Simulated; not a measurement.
Consider the following.

CoIrPt:
```
CELL_PARAMETERS angstrom
      2.69321     0.00000     0.00000
     -1.34660     2.33239     0.00000
      0.00000     0.00000     6.57754
ATOMIC_POSITIONS crystal
  Co 0.00000 0.00000 0.99519
  Pt 0.33333 0.66667 0.31906
  Ir 0.66667 0.33333 0.68575
```
The run is spin-polarised; directions of the spins, atom by atom: ↑ ↑ ↑.

This is the r²SCAN-relaxed structure.

Question: All from DFT-r²SCAN with PAW potentials, unless another level is named. Estimate the density of states at the Fermi level.

Answer: 0.96 states/eV per atom (mean over ±0.08 eV).

Question: Predict the formation energy from the elements (no fitted shifts).

Answer: 13 meV/atom.

Space group P3m1. The start of the workflow was typed in or built on a structure type; neither database checked (COD, Materials Project) lists it. Whether it is the stable phase at ambient conditions was not checked. Symmetry was held in the r²SCAN relaxation; whether a distortion lowers the energy is not shown. Magnetic state: ferromagnetic, chosen from 3 collinear starts compared on coarse meshes (ties went to the first, and starts can fall back to one state), not a proven ground state. Other orbital occupations within this spin state were not tried. The references are the lowest solids computed at this level, not always the standard phases. Spin–orbit coupling is left out wherever it is not named.

Potentials: the earlier of the program's two PAW sets.
